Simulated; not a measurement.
## Structure search for AlHF₂

These are results of DFT PBE, scalar-relativistic, plane waves, PAW, not measurements. Settings: cutoff 420 eV, Γ-centred meshes spaced at most about 0.3 Å⁻¹, and about 0.25 Å⁻¹ or finer for metals (2π included), Gaussian smearing. Spin is collinear in cells that carry moments; the others ran without spin or lost their moments.

Energies over the elements count from the elements' standard structures at the same level (F₂, H₂ as molecules), with no fitted energy shifts.

These are static total energies at zero pressure. Larger cells and other orderings weren't all tried, so the list isn't exhaustive. No dispersion correction is applied, so the spacing and binding between layers, chains or molecules are poorly described (P4/mmm), and this can change margins and order among such cells. Kohn–Sham gaps at this level usually fall short of measured ones. With hydrogen, zero-point motion can shift formation energies by some tens of meV/atom. Another magnetic order may lie lower.

Invented guesses were relaxed alike, and ends that match in structure, energy and magnetic state were merged. ΔE counts from the first row. Coordination counts F or H atoms around Al (for each partner element, those within 1.25 times its shortest distance or 1.15 times the sum of covalent radii, where it is the nearest in units of that sum or under 1.3; a plus sign parts groups by distance over the sum of covalent radii). The ends were matched against large subsets of the Crystallography Open Database and the Materials Project, so a missing match doesn't prove that a structure is unreported.

| # | reached from | type and space group | atoms | Å³/atom | coordination | ΔE (meV/atom) | gap on mesh (eV) | moments | in databases |
| --- | --- | --- | --- | --- | --- | --- | --- | --- | --- |
| 1 | LiHfSe2 type (P-3m1) | P-3m1 (No. 164) | 4 | 9.0 | Al 8 | 0 | 3.63 | none | no match |
| 2 | Sm2AsSe type (P4/mmm) | P4/mmm (No. 123) | 4 | 10.9 | Al 2+4 | 985 | 0.00 | parallel, 0.6 μB | no match |
| 3 | Nb2GaC type (P6_3/mmc) | P6_3/mmc (No. 194) | 8 | 8.8 | Al 6 | 1109 | 0.00 | none | no match |

The lowest: Space group P-3m1 (No. 164), trigonal, a = 3.513 Å, c = 3.358 Å. Around Al lie 2 H at 1.68 Å and 6 F at 2.09 Å; around H lie 2 Al at 1.68 Å and 6 F at 2.35 Å; around F lie 3 Al at 2.09 Å, 3 F at 2.26 Å and 3 H at 2.35 Å. Its energy over the elements is −1.912 eV/atom. It lies below the elements, which doesn't yet make it stable against other compounds or structures. An observed structure of this formula, if there is one, may be missing.

```
Al H F
1.0
     3.51258    0.00000    0.00000
    -1.75629    3.04198    0.00000
     0.00000    0.00000    3.35847
Al H F
1 1 2
Direct
  0.00000 0.00000 0.00000
  0.00000 0.00000 0.50000
  0.33333 0.66667 0.14810
  0.66667 0.33333 0.85190
```

The second: Space group P4/mmm (No. 123), tetragonal, a = 3.340 Å, c = 3.919 Å. Counting F or H atoms around Al, the first has Al 8 and the second has Al 2+4. Cells relaxed within their symmetry can be saddle points.

```yaml
crystal:
  lattice:
    - [3.33998, 0.00000, 0.00000]
    - [0.00000, 3.33998, 0.00000]
    - [0.00000, 0.00000, 3.91904]
  atoms:
    - { symbol: Al, position: [0.00000, 0.00000, 0.00000] }
    - { symbol: H, position: [0.50000, 0.50000, 0.50000] }
    - { symbol: F, position: [0.00000, 0.00000, 0.50000] }
    - { symbol: F, position: [0.50000, 0.50000, 0.00000] }
```

Some structure types and database cells were kept out of the candidates from the start, so a known form may be missing.
